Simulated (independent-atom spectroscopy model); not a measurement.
## X-ray reflectivity of V / Sn / La₂O₃ / Ni / InP

Simulated: specular X-ray reflectivity by Parratt recursion with Névot-Croce roughness and Henke factors; no beam divergence or background; θ is the grazing angle of incidence, not 2θ. Photon energy 8047.8 eV; layers from the top.

```
layer  density (g/cm³)  thickness (nm)  roughness of its top (nm)
    V             5.92            43.2                       0.31
   Sn             6.29            21.6                       0.37
La₂O₃             6.21            39.7                       0.81
   Ni             7.71            4.55                       0.17
  InP             4.81       substrate                       0.36
```

(θ (°), log₁₀ R): (0.060, -0.01), (0.070, -0.02), (0.080, -0.02), (0.090, -0.02), (0.100, -0.03), (0.110, -0.03), (0.120, -0.03), (0.130, -0.03), (0.140, -0.04), (0.150, -0.04), (0.160, -0.04), (0.170, -0.05), (0.180, -0.05), (0.190, -0.06), (0.200, -0.06), (0.210, -0.07), (0.220, -0.07), (0.230, -0.08), (0.240, -0.08), (0.250, -0.09), (0.260, -0.10), (0.270, -0.11), (0.280, -0.12), (0.290, -0.14), (0.300, -0.16), (0.310, -0.19), (0.320, -0.23), (0.330, -0.30), (0.340, -0.42), (0.350, -0.55), (0.360, -0.68), (0.370, -0.79), (0.380, -0.90), (0.390, -0.99), (0.400, -1.06), (0.410, -1.14), (0.420, -1.20), (0.430, -1.30), (0.440, -1.35), (0.450, -1.38), (0.460, -1.49), (0.470, -1.51), (0.480, -1.53), (0.490, -1.65), (0.500, -1.64), (0.510, -1.68), (0.520, -1.84), (0.530, -1.81), (0.540, -1.77), (0.550, -1.92)

The reflectivity stays below one half from 0.33° on. Away from its ends the grid shows 1 minimum deeper than 0.02 in log₁₀ R, and log₁₀ R is -1.9 at 0.55°.
